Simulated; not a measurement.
# Settings compared: CeSi3Bi

The command:

```bash
dft run input.yaml --threads 1 --pin off --max-ram 2560MiB --backend cpu --events-out ev --progress --plain --runs-dir out
```

input.yaml:

```yaml
crystal:
  lattice:
    - [6.504547, 0.0, 0.0]
    - [-3.252274, 5.633107, 0.0]
    - [0.0, 0.0, 6.052084]
  atoms:
    - { symbol: Ce, position: [0.3333, 0.6667, 0.75] }
    - { symbol: Ce, position: [0.6666, 0.3333, 0.25] }
    - { symbol: Bi, position: [0.0, 0.0, 0.0] }
    - { symbol: Bi, position: [0.0, 0.0, 0.5] }
    - { symbol: Si, position: [0.19308, 0.3862, 0.25] }
    - { symbol: Si, position: [0.80688, 0.19308, 0.75] }
    - { symbol: Si, position: [0.6138, 0.80688, 0.25] }
    - { symbol: Si, position: [0.80692, 0.6138, 0.75] }
    - { symbol: Si, position: [0.19312, 0.80692, 0.25] }
    - { symbol: Si, position: [0.3862, 0.19312, 0.75] }
  symmetry: { tolerance: 0.0003 }
kpoints:
  mp_grid: { grid: [3, 3, 3], shift: [0, 0, 0] }
magnetization:
  spin_polarized: false
scf:
  occupations: { method: fermi_dirac }
hamiltonian:
  pseudopotentials: { kind: paw }
  xc: r2scan
  hubbard:
    projectors: all-electron-ortho-atomic
    sites: [{ species: Ce, l: f, u_eff: 2.34 }]
basis:
  ecutwfc: 500
output:
  forces: true
  stress: true
  eigenvalues: true
  write_density: true
  write_potential: true
  elf: true
  volumetric_format: npy
```

Origin of the cell: a known structure type with other elements, at an estimated volume, so it need not be a known compound.

The smearing width isn't typed, so it takes its default of 0.1 eV.

Output of this run (shortened):

```
SCF iter   1: F=—  HF=-41836.273393 eV  Δρ=1.31e-1  dr2=2.93e1  dr2_τ=1.12e-1
SCF iter   2: F=—  HF=-41828.723212 eV  Δρ=5.64e-2  dr2=1.47e1  dr2_τ=6.16e-1  defer=7
SCF iter   3: F=—  HF=-41829.642741 eV  Δρ=7.05e-2  dr2=9.71e0  dr2_τ=3.49e-1
SCF iter   4: F=—  HF=-41829.033661 eV  Δρ=8.96e-2  dr2=2.62e1  dr2_τ=7.07e-2  defer=6  recentre
SCF iter   5: F=—  HF=-41828.713199 eV  Δρ=4.12e-2  dr2=3.98e0  dr2_τ=2.62e-1
[… 6 lines left out …]
SCF iter  12: F=—  HF=-41828.385217 eV  Δρ=1.53e-4  dr2=3.17e-5  dr2_τ=2.17e-6
SCF iter  13: F=—  HF=-41828.385399 eV  Δρ=6.37e-5  dr2=8.83e-6  dr2_τ=1.60e-7
SCF iter  14: F=—  HF=-41828.385401 eV  Δρ=4.50e-5  dr2=5.57e-6  dr2_τ=1.35e-8
SCF iter  15: F=—  HF=-41828.385401 eV  Δρ=7.57e-6  dr2=1.40e-7  dr2_τ=1.95e-9
SCF iter  16: F=-41828.385401 eV  HF=-41828.385401 eV  Δρ=1.11e-6  dr2=4.65e-9  dr2_τ=1.07e-10
SCF 2 converged in 3 iterations: F = -41828.385448 eV  dr2 = 4.63e-8
SCF converged after 19 iterations (16 of them on 49 bands)
Free energy (F): -41828.385448 eV
Harris-Foulkes:  -41828.385448 eV  (|F-HF|=2.35e-8)
Internal energy: -41828.091599 eV  (E = F + TS)
E sigma→0 (E₀):  -41828.238524 eV
Entropy (-TS):   -0.293850 eV (-29.385 meV/atom)
Fermi energy:    11.195013 eV
--- Per-component energies (eV) ---
  E_band       = -189.584001
  E_kinetic    = 1595.550787
  E_local      = -4533.413086  (includes V_loc(G=0)·N_el)
  E_nonlocal   = 1179.450725
  E_hartree    = 1593.208532
  E_xc         = -1034.155801
  E_vxc        = -1173.747807  (∫ρ·V_xc dr)
  E_hubbard    = 1.964193  (on-site DFT+U / exact-exchange correction)
  E_vhub       = 1.499398  (the Hubbard potential's part of the band-sum identity)
  E_paw        = -35481.442069  (= ΣΔE_a)
  E_vpaw       = -508.573808  (= ΣTr[D̂ρ^β])
  E_aug_tail   = -0.000501  (compensation charges beyond the density's cutoff)
  E_vtau       = 63.229058  (kinetic-family band-sum trace: ∫τ·v_τ [+ j·A + Jᵃ·Aᵃ] dr)
  E_ewald      = -5150.711629
  E_core_change = 1.457250  (= ΣΔE_core)
  E_smearing   = -0.293850  (= −TS)
  Σ components = -41828.385448   (vs F -41828.385448, Δ=0.00e0)
--- Forces (eV/Å), atoms counted from 1 ---
[… 6 lines left out …]
  atom   7  Si    -3.136864    -1.811069     0.000000
  atom   8  Si     0.000000    -3.622138    -0.000000
  atom   9  Si     3.136864    -1.811069     0.000000
  atom  10  Si     3.136864     1.811069    -0.000000
  max |Σ_I F_I| component: 2.22e-15 eV/Å
--- Stress (GPa, compression-positive) ---
        2.500521       0.000000       0.000000
        0.000000       2.500521       0.000000
        0.000000       0.000000      16.237226
  P = ⅓ Tr σ = 7.0794 GPa (70.794 kbar)
Occupation matrices written to <dir>
```

The same input was run again with these changes:

1. `scf.initial_density.chi_scale` default → 0.3; `total_charge` default → 1
2. `basis.ecutwfc` 500 → "51.4 Ry"; `kpoints.mp_grid.shift` [0, 0, 0] → [0.5, 0.5, 0.5]
3. `hamiltonian.hubbard` { projectors: all-electron-ortho-atomic, sites: [{ species: Ce, l: f, u_eff: 2.34 }] } → { sites: [{ species: Ce, l: f, u_eff: 2.0 }], double_counting: fll }
4. `scf.eigensolver.kind` default → davidson

```tsv
run	end	SCF iterations	P (GPa)	max force component (eV/Å)	gap on mesh (eV)	moment (μB)	ΔE(σ→0) (meV/atom)
base	converged	19	7.08	3.622	none	–	0
1	converged	19	–	3.689	–	–	–
2	cut by time	96	–	–	–	–	–
3	converged	19	7.04	3.629	none	–	–
4	converged	21	7.08	3.622	none	–	0.00
```

Energies are compared only where functional, datasets, charge and starting cell are the same.

Caveats of the base run: no spin polarisation, so a magnetic state may lie lower; no spin-orbit coupling, though heavy elements are present; the k mesh is coarse if the cell is a metal.

Run 1: charged cell with a uniform background, whose pressure depends on convention.

The base run ran for 51 s of wall time on 1 CPU thread(s) of a shared host, from the program's own first density.
